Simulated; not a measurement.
One crystal and one scan (energy over volume and axial ratio) at two levels, PBE (plane waves to 420 eV, PAW, scalar-relativistic) and PBEsol (plane waves to 420 eV, PAW, scalar-relativistic), each from its own relaxed cell and on its own mesh. The cell shown is that of PBE.

hypothetical Pd (diamond)

```
Pd
1.0
    0.00000     2.90459     2.90459
    2.90459     0.00000     2.90459
    2.90459     2.90459     0.00000
Pd
2
Direct
  0.75000   0.75000   0.75000
  0.50000   0.50000   0.50000
```

Two coordinates are scanned: the volume, and the ratio of the stretch along z (the conventional c axis) to the stretch across it. Atoms keep their fractional coordinates.

Energies are smeared free energies. Pd is run without spin polarisation. Pd was placed on the diamond prototype; in this space group it isn't among the measured cells at hand, so it is a hypothetical phase, unless it forms under other conditions; the measured ambient cells at hand have space group No. 225. Pd was relaxed with its symmetry unable to fall. With partly filled bands, the response to shear is sensitive to the k mesh, so small differences along c/a are uncertain. Percentages come from the unrounded values. Both scans cover V/V₀ from 0.960 to 1.040 and (c/a)/(c/a)₀ from 0.920 to 1.080.

```json
[
 {"quantity": "Lattice constant a (Å)", "PBE": "5.809", "PBEsol": "5.685", "PBE − PBEsol": "+0.124 (+2.2 %)"},
 {"quantity": "Shear modulus C′ = (C11 − C12)/2 (fit, atoms clamped) (GPa)", "PBE": "-17", "PBEsol": "-22", "PBE − PBEsol": "+5 (+22 %)"}
]
```

PBE gives the higher value for: lattice constant a; shear modulus C′. Neither level is exact: the differences show how much the result hangs on the functional.

(Under strain, the slope of the energy per volume gives the stress and its curvature an elastic modulus.)
